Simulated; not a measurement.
Relaxed-ion elastic tensor of MgS (rock salt, Fm-3m) in GPa (Voigt order), plane-wave PAW PBE; density 2.62 g/cm³, 17.88 Å³ per atom.

```
      1     2     3     4     5     6
-  ----  ----  ----  ----  ----  ----
1   139  41.6  41.6   0.0   0.0   0.0
2  41.6   139  41.6   0.0   0.0   0.0
3  41.6  41.6   139   0.0   0.0   0.0
4   0.0   0.0   0.0  53.9   0.0   0.0
5   0.0   0.0   0.0   0.0  53.9   0.0
6   0.0   0.0   0.0   0.0   0.0  53.9
```

Problem. Is the crystal mechanically stable?

Solution. Yes: the smallest eigenvalue of C is 53.9 GPa.

Problem. Work out the Voigt, Reuss and Hill averages.

Solution. K_V = 74.0, K_R = 74.0, K_H = 74.0; G_V = 51.8, G_R = 51.6, G_H = 51.7 GPa.

Problem. Give Young's modulus, Poisson's ratio, Pugh's ratio and the universal anisotropy index.

Solution. E = 9KG/(3K + G) = 126 GPa; ν = 0.22; K/G = 1.43 (brittle by the Pugh limit of 1.75); A_U = 5G_V/G_R + K_V/K_R − 6 = 0.01.

Problem. Estimate the sound speeds and the Debye temperature.

Solution. v_l = √((K + 4G/3)/ρ) = 7390 m/s, v_t = √(G/ρ) = 4450 m/s, mean 4920 m/s; Θ = (h/k)(3n/4πV)^(1/3) v_m = 560 K.

Problem. Give the Zener ratio and Young's modulus along [100], [110] and [111].

Solution. A = 2C44/(C11 − C12) = 1.11; 1/E = S11 − 2(S11 − S12 − S44/2)Γ with Γ = 0, 1/4, 1/3 gives 119, 127, 130 GPa.

Problem. Solve the Christoffel equation for the three sound speeds along [100], [110], [111].

Solution. Eigenvalues of C_ijkl n_j n_l equal ρv². In km/s, slowest first: [100] 4.54, 4.54, 7.28; [110] 4.31, 4.54, 7.42; [111] 4.39, 4.39, 7.47.

The cell was relaxed with PBE under the symmetry of its start; phonons on a q-mesh show no instability. The volume moved by -28 % from the start of the relaxation.

Potentials: the later of the program's two PAW sets.
